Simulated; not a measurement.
YN (rock salt)

```yaml
crystal:
  lattice:
    - [0.00000, 2.42806, 2.42806]
    - [2.42806, 0.00000, 2.42806]
    - [2.42806, 2.42806, 0.00000]
  atoms:
    - { symbol: Y, position: [0.50000, 0.50000, 0.50000] }
    - { symbol: N, position: [0.00000, 0.00000, 0.00000] }
```

The slice is a {100} plane (indices of the conventional cell) through the point (0.000, 0.000, 0.000) (fractional), spanned by u = [100] and v = [0 1 -1] in vectors of this cell: u (3.43 Å) and v (3.43 Å, at 90° to u). It covers one period; positions are fractions (u, v).

All values below come from PBEsol (plane waves to 420 eV, PAW, scalar-relativistic). k mesh 12×12×12. Near the nuclei the fields are pseudised (PAW); where an atom keeps semicore shells as valence, they peak there. The relaxation of YN began in Pnma and ended in this group. YN is run without spin polarisation. YN was relaxed with its symmetry unable to fall.

Question: What is the valence density on the shortest Y–N line in this plane (2.43 Å), at its minimum between the atoms?

Answer: 0.35 e/Å³.

Question: What is the ELF at the density minimum of the shortest Y–N line in this plane (2.43 Å)?

Answer: 0.2.

Question: Sketch the valence electron density on this plane as a map.

Answer: 
```
|@@@%#*=-:.     .:-=*#%@@|
|@@@%#+=-:.     .:-=+#%@@|
|@%%#*+=-:.......:-=+*#%%|
|###*+=--:::::::::--=+*##|
|**++=-----=====-----=++*|
|====----=++***++=----===|
|-------=+*##%##*+=------|
|:::::-=+#%%@@@%%#+=-::::|
|....:-+*%@@@@@@@%*+-:...|
|   .:=+#%@@@@@@@%#+=:.  |
|   .:=*#@@@@@@@@@#*=:.  |
|   .:=*%@@@@@@@@@%*=:.  |
|   .:=*#@@@@@@@@@#*=:.  |
|   .:=+#%@@@@@@@%#+=:.  |
|....:-+*%@@@@@@@%*+-:...|
|:::::-=+#%%@@@%%#+=-::::|
|-------=+*##%##*+=------|
|====----=++***++=----===|
|**++=-----=====-----=++*|
|###*+=--:::::::::--=+*##|
|@%%#*+=-:.......:-=+*#%%|
|@@@%#+=-:.     .:-=+#%@@|
|@@@%#*=-:.     .:-=*#%@@|
|@@@@#*=-:.     .:-=*#@@@|
```
Scale: ten equal steps from -0.97 (start of ' ') to 0.57 (end of '@'), in the order ' .:-=+*#%@'. Values: log₁₀ of the valence density in e/Å³. The map has 24 points along u (one character each, u = 0 at the left) and 24 along v (v = 0 in the bottom row). The scale is logarithmic, as a density can span decades between atoms and voids.
